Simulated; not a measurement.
Is this Au₂S₃ stable against decomposition?

Method: DFT PBE, scalar-relativistic, plane waves, PAW. All cells share a 420 eV cutoff and Γ-centred k meshes spaced about 0.3 Å⁻¹ or finer (0.25 for metals, 2π included). No spin polarisation.

Formation energies are uncorrected and refer to the elements' standard structures at the same level.

All energies are static (0 K, no zero-point motion). These runs have no spin–orbit coupling, which can matter for Au. The reference form of S is held partly by dispersion forces, which this level lacks.

The competitors are the elements and 1 reference phase of this chemical system (from databases or known types: Au2S), relaxed at the same level; other known phases may be missing.

The candidate was reached from: random cell.

```
S Au
1.0
     0.00000    5.92974    3.05740
     3.66709    0.00000    3.05740
     3.66709    5.92974    0.00000
S Au
3 2
Cartesian
  3.6671 5.9297 4.0059
  3.6671 7.4930 2.5877
  3.6671 4.3665 2.5877
  5.5006 8.8946 5.9301
  1.8335 2.9649 2.8727
```

Task: Where does it stand against these competitors?

Result: Not stable. Its formation energy is 0.011 eV/atom. The lowest competing mixture at this composition is this:

```csv
phase,space group,source,share of atoms,ΔE_f (eV/atom)
S,-,element,0.4000,-0.0011
Au2S,Pn-3m (No. 224),Materials Project,0.6000,-0.095
```

The lowest database cell of S (-0.0011) lies slightly below the reference, hence the non-zero entry.

The mixture lies at -0.057 eV/atom, and the candidate lies 68 meV/atom above it (69 meV/atom from unrounded values). The candidate matches no cell in the subsets of the Crystallography Open Database and the Materials Project at hand. It is metastable at best. Phonons aren't part of this comparison. It holds S–S units of three or more atoms (shortest 2.11 Å).
